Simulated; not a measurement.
Data:

CaTiO3 (cubic perovskite)

```
CaTiO3
1.0
    7.60726     0.00000     0.00000
    3.80363     3.80363     0.00000
    3.80363     0.00000     3.80363
Ca Ti O
2 2 6
Direct
  0.00000   0.00000   0.00000
  0.50000   0.00000   0.00000
  0.75000   0.50000   0.50000
  0.25000   0.50000   0.50000
  0.50000   0.50000   0.50000
  0.00000   0.50000   0.50000
  0.00000   0.50000   0.00000
  0.50000   0.50000   0.00000
  0.00000   0.00000   0.50000
  0.50000   0.00000   0.50000
```

The atoms are displaced by Q × the pattern below (from a DFPT mode at R = (0.5, 0.5, 0.5), largest move 1; Q in Å), at fixed cell. It is one choice among 3 degenerate patterns. (q is in reciprocal vectors of the primitive cell; the cell shown is doubled to hold the pattern.)

```tsv
atom	x	y	z
Ti3	0.000	0.000	-1.000
Ti4	0.000	0.000	1.000
```

Atoms not listed stay in place.

All values below come from LDA (plane waves to 420 eV, PAW, scalar-relativistic). k mesh 9×9×9 (Γ-centred), Fermi-Dirac smearing 0.05 eV. Energies are smeared free energies. Left out: 4 of 13 points, with atoms too close for the PAW data. CaTiO3 is run without spin polarisation. CaTiO3 was relaxed with its symmetry unable to fall. This is a high-temperature form of CaTiO3. ΔE is measured from the undisplaced structure.

The scan covers Q from -0.187 to 0.187 Å in 9 points.

Q: Which space group does the distorted structure have?

A: I4/mmm (No. 139), lowered from Pm-3m.

Q: Is this a single well or a double well?

A: A single well with its minimum at or next to zero displacement.

Q: What is the energy change at Q = 0.187 Å?

A: 1376 meV/cell.

Q: What harmonic wavenumber does the curvature at Q = 0 give?

A: 458 cm⁻¹.

(For displaced atoms, the force is minus the slope of the energy, and its curvature is a force constant, which sets phonon frequencies.)
